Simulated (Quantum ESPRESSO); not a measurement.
Field gradients of K$_{2}$TiF$_{6}$ from the PAW reconstruction of the field gradient on a scalar-relativistic PBE ground state (a modified build of Quantum ESPRESSO, JTH datasets), 22.5 Ha, k-mesh 5×5×5 through Γ:

```xyz
9
Lattice="5.6851 0.0000 0.0000 -2.8425 4.9234 0.0000 0.0000 0.0000 4.5902" Properties=species:S:1:pos:R:3 pbc="T T T"
K      0.0000     3.2823     3.2030
K      2.8425     1.6411     1.3872
Ti     0.0000     0.0000     0.0000
F      1.3509     0.7800     3.5450
F      1.4916     4.1434     1.0452
F      4.3341     0.7800     3.5450
F     -1.4916     4.1434     1.0452
F      2.8425     3.3635     3.5450
F      0.0000     1.5599     1.0452
```
Geometry: a computed entry of the Materials Project; it was not checked against measured cells. It is K2TiF6 in P-3m1; whether this form has been observed was not checked. Stability against distortions was not tested. Forces on the atoms reach 0.12 eV/Å at this level. The run has no spin polarisation.

Vzz is the sum of three terms, each taken along its main axis: the smooth valence density, the ions (nucleus and frozen core) with the augmentation charges of all other spheres, and the all-electron minus smooth density in the atom's own sphere. The split hangs on the datasets.  Cores are frozen. Against all-electron runs on small test molecules, this scheme's |Vzz| missed by +10 % on K, −6 to +4 % (−29 % in KF) on F. Ti had no test against all-electron runs.

| site | smooth valence density | ions and other spheres | own sphere | Vzz (a.u.) |
|---|---|---|---|---|
| K (atoms 1, 2) | 0.031 | -0.033 | ___ | ___ |
| Ti (atom 3) | 0.045 | -0.042 | ___ | ___ |
| F (atoms 4, 5, 6, 7, 8, 9) | -0.235 | 0.326 | ___ | ___ |

Problem. Some entries are withheld; supply them.

Solution. 
- K (atoms 1, 2), own sphere: -0.020
- K (atoms 1, 2), Vzz (a.u.): -0.022
- Ti (atom 3), own sphere: 0.141
- Ti (atom 3), Vzz (a.u.): 0.145
- F (atoms 4, 5, 6, 7, 8, 9), own sphere: 0.349
- F (atoms 4, 5, 6, 7, 8, 9), Vzz (a.u.): 0.440
